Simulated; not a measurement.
MgO (rock salt, space group No. 225) at seven volumes, the unnamed program at the LDA level (PAW), scaled uniformly. One row is withheld.

```csv
V (Å³/atom),P (GPa),gap on the k-mesh (eV)
8.185,19.76,6.05
8.454,12.11,5.69
8.724,5.57,5.35
8.994,-0.02,5.03
9.264,?,?
9.534,-8.92,4.46
9.804,-12.44,4.20
```

Problem. Fit the shown pressures and predict the withheld one.

Solution. P = (3/2)B₀(x^(7/2) − x^(5/2))[1 + (3/4)(B′ − 4)(x − 1)] with x = (V₀/V)^(2/3). Least squares on the six rows gives V₀ = 8.993 Å³/atom, B₀ = 172 GPa, B′ = 4.18. At V = 9.264, x = 0.9804 and P = -4.80 GPa. The run itself gave -4.82 GPa.

Problem. Do the same for the gap.

Solution. A parabola in y = ln(V/V₀) gives E_g = 5.03 + (-10.2)y + (6)y² eV; at y = 0.0297 that is 4.74 eV. The run gave 4.74 eV.

Space group Fm-3m (rock salt). The LDA relaxation started from a hypothetical trigonal cell of the HgO type (No. 152) and ended in rock salt, with a volume change of -42 %. Phonons of the rock-salt cell on a q-mesh show no instability.

Potentials: the later of the program's two PAW sets.
